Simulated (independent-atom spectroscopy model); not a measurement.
Monte Carlo simulation with 6000 electron tracks, free-atom Dirac elastic cross sections and the Joy-Luo stopping power; no straggling, secondaries or channelling. Densities come from database cells, mostly DFT-relaxed, and some compounds are hypothetical. Beam energy 30 keV, normal incidence.

```tsv
material	density (g/cm³)	backscatter coefficient	depth holding 99 % of tracks (nm)
Mg₁₄CuBi	2.838	0.29	6400
Cr₄InCuSe₈	5.616	0.32	3300
RbSr₂Nb₃O₁₀	5.015	0.31	3600
Li₄Sm₃Ge₄	5.951	0.39	3100
TbSe	8.351	0.42	2200
TbAgSn	8.96	0.42	2100
CaPH₅O₆	2.282	0.11	7400
```

Time and hardware: 7 timed runs behind this (inputs of 2 to 26 atoms) took 0.9 to 4.1 s of wall time each (median 2.1 s), on one thread of Intel Xeon at 2.6 GHz (Ice Lake). The hosts were shared, so the times are rough.
